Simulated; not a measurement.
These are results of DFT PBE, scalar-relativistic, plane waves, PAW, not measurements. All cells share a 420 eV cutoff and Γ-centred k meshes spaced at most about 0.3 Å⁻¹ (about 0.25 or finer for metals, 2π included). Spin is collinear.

These are static total energies at zero pressure.

Two forms of Fe5Co were relaxed alike.

A. (parallel moments up to 2.6 μB)

```cif
data_structure
_symmetry_space_group_name_H-M 'P-3m1'
_symmetry_Int_Tables_number 164
_cell_length_a 2.5699
_cell_length_b 2.5699
_cell_length_c 12.4051
_cell_angle_alpha 90.000
_cell_angle_beta 90.000
_cell_angle_gamma 120.000
_cell_volume 70.95
loop_
_atom_site_label
_atom_site_type_symbol
_atom_site_symmetry_multiplicity
_atom_site_Wyckoff_symbol
_atom_site_fract_x
_atom_site_fract_y
_atom_site_fract_z
_atom_site_occupancy
Fe1 Fe 2 d 0.66667 0.33333 0.66979 1
Fe2 Fe 1 b 0.00000 0.00000 0.50000 1
Fe3 Fe 2 d 0.66667 0.33333 0.16149 1
Co1 Co 1 a 0.00000 0.00000 0.00000 1
```

B. (parallel moments up to 2.5 μB)

```cif
data_structure
_symmetry_space_group_name_H-M 'P4/mmm'
_symmetry_Int_Tables_number 123
_cell_length_a 2.8424
_cell_length_b 2.8424
_cell_length_c 8.5644
_cell_angle_alpha 90.000
_cell_angle_beta 90.000
_cell_angle_gamma 90.000
_cell_volume 69.20
loop_
_atom_site_label
_atom_site_type_symbol
_atom_site_symmetry_multiplicity
_atom_site_Wyckoff_symbol
_atom_site_fract_x
_atom_site_fract_y
_atom_site_fract_z
_atom_site_occupancy
Fe1 Fe 2 g 0.00000 0.00000 0.83415 1
Fe2 Fe 1 c 0.50000 0.50000 0.00000 1
Fe3 Fe 2 h 0.50000 0.50000 0.33458 1
Co1 Co 1 b 0.00000 0.00000 0.50000 1
```

Problem. Which would you expect to be lower, and how large is the difference?

Solution. B is lower, by 147 meV/atom. A has Fe and Co ordered on fcc sites, space group P-3m1 (No. 164), 11.8 Å³/atom and no gap on its mesh; B has Fe and Co ordered on bcc sites, space group P4/mmm (No. 123), 11.5 Å³/atom and no gap. Counting all near atoms (those within 1.25 times the shortest distance at each site; a plus sign parts nearer from farther groups), A has Fe 12, Co 12 and B has Fe 8+6, Co 8+6. In A, around Fe on a site of symmetry 3m lie 12 Fe at 2.57–2.58 Å; Fe on a site of symmetry -3m is surrounded by 12 Fe at 2.57–2.58 Å; Co is surrounded by 6 Fe at 2.49 Å and 6 Co at 2.57 Å; 1 more site not described. In B, Fe on a site of symmetry 4mm has 8 Fe at 2.46–2.48 Å, 5 Fe at 2.84 Å and 1 Co at 2.86 Å; around Fe on a site of symmetry 4/mmm lie 8 Fe at 2.46 Å and 6 Fe at 2.84–2.87 Å; Co is surrounded by 8 Fe at 2.46 Å, 4 Co at 2.84 Å and 2 Fe at 2.86 Å; 1 more site not described. Both come from invented guesses.

Another magnetic order may lie lower. Cells relaxed within their symmetry can be saddle points.
